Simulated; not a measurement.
**Notes on a calculation: PaIr2 in the MoSi2-type structure**

Computed with an electronic-structure code (plane waves, PAW, 420 eV cutoff): PBEsol, scalar-relativistic, collinear spin, 12×12×12 k-mesh, Gaussian smearing of 0.05 eV. The datasets are the program's generated set soft_2.

The start was a prototype's sites filled with these elements, not a measured cell.

The first cell:

```xyz
3
Lattice="-1.8273 1.8273 4.4723 1.8273 -1.8273 4.4723 1.8273 1.8273 -4.4723" Properties=species:S:1:pos:R:3 pbc="T T T"
Pa    0.0000    0.0000    0.0000
Ir    0.0000    0.0000    2.9991
Ir    0.0000    0.0000    5.9455
```

Starting moments (μB, in the order of the atoms): 2.0, 0.0, 0.0.

The first steps of the search for zero pressure:

```tsv
run	level	k-mesh	kind	V (Å³/atom)	P (GPa)	gap on the mesh (eV)
1	PBEsol	8×8×8	fixed cell	19.91	-17.3	metal
```

In a fixed cell the atoms aren't relaxed, so its pressure can be far from that of the relaxed cell at the same volume.

(1) At which volume does PBEsol reach zero pressure?

Answer:

(1) 18.12 Å³/atom, about 9.0 % under the start.

The steps that followed:

```tsv
run	level	k-mesh	kind	V (Å³/atom)	P (GPa)	E − E(final) (meV/atom)	gap on the mesh (eV)
2	PBEsol	8×8×8	shape and atoms relaxed, volume fixed	19.91	-15.8	–	metal
3	PBEsol	8×8×8	shape and atoms relaxed, volume fixed	18.91	-8.3	–	metal
4	PBEsol	8×8×8	shape and atoms relaxed, volume fixed	18.06	0.7	–	metal
5	PBEsol	8×8×8	shape and atoms relaxed, volume fixed	18.12	0.0	–	metal
6	PBEsol	12×12×12	shape and atoms relaxed, volume fixed	18.12	0.0	0.0	metal
```

Cell and atoms are those of this level's equilibrium.

The final structure (symmetry read at 0.01 Å). It takes space group I4/mmm (No. 139, tetragonal). Conventional cell: a = 3.571 Å, b = 3.571 Å, c = 8.523 Å, α = 90.00°, β = 90.00°, γ = 90.00°. Pa (site symmetry 4/mmm) is surrounded by 10 Ir at 2.88 Å. Ir (site symmetry 4mm) is surrounded by 5 Ir at 2.77 to 2.94 Å and 5 Pa at 2.88 Å. (Neighbours are counted to 15 % beyond the shortest distance.)

At the final geometry the gap, band path included, is zero (metallic) and no site carries a moment. Against the elements' standard states, run alike and uncorrected, the formation energy is -0.40 eV/atom. The runs in the table took roughly 10 core-minutes.

**What lies behind the numbers.**

With 47 valence electrons in the calculation's cell and no magnetic order, the bands, two electrons each, can't all be full or empty: band theory demands a metal. (Only strong correlation, outside this picture, could make a Mott insulator of it.)

Scalar-relativistic only: spin–orbit splittings of the heavy atoms' levels are missing. The run wasn't fully tested for a lower electronic state. The starting moments died out; a magnetic state reached from other starts isn't excluded.
